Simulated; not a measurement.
GeS2 in space group I-42d (No. 122; Ge on 4a, S on 8d), the unnamed program at the PBE level (PAW). The conduction-band minimum lies at Γ, with 1 equivalent valley. Second derivatives d²E/dk² of the lowest band at one valley (eV·Å²), along Cartesian directions:…

```csv
direction,d²E/dk²
[100],16.84
[010],16.84
[001],12.95
[110],16.84
[101],14.89
[011],14.89
```

Q: Find the principal effective masses, the density-of-states mass and the conductivity mass.

A: Off-diagonal terms follow from H_xy = H[110] − (H_xx + H_yy)/2, and m*/mₑ = 7.620 eV·Å² over each eigenvalue: 0.45, 0.45, 0.59. One valley's DOS mass (m₁m₂m₃)^(1/3) = 0.49, conductivity mass 3/(Σ 1/mᵢ) = 0.49 mₑ.

Q: What effective density of states Nc follows at 300 K for parabolic valleys?

A: Nc = 2.509e19 × 1 × (0.49)^(3/2) ≈ 8.6e18 cm⁻³.

The first step of the workflow began from a Materials Project structure, measured or hypothetical; the Crystallography Open Database files this formula in space group No. 122, but the cells were not matched. Whether it is the stable phase at ambient conditions was not checked. The PBE relaxation kept the symmetry of its start; whether a distortion lowers the energy is not shown. Spin–orbit coupling is left out wherever it is not named.

Potentials: the later of the program's two PAW sets.

Edges and masses are those of Kohn–Sham bands, whose gap is no quasiparticle gap.
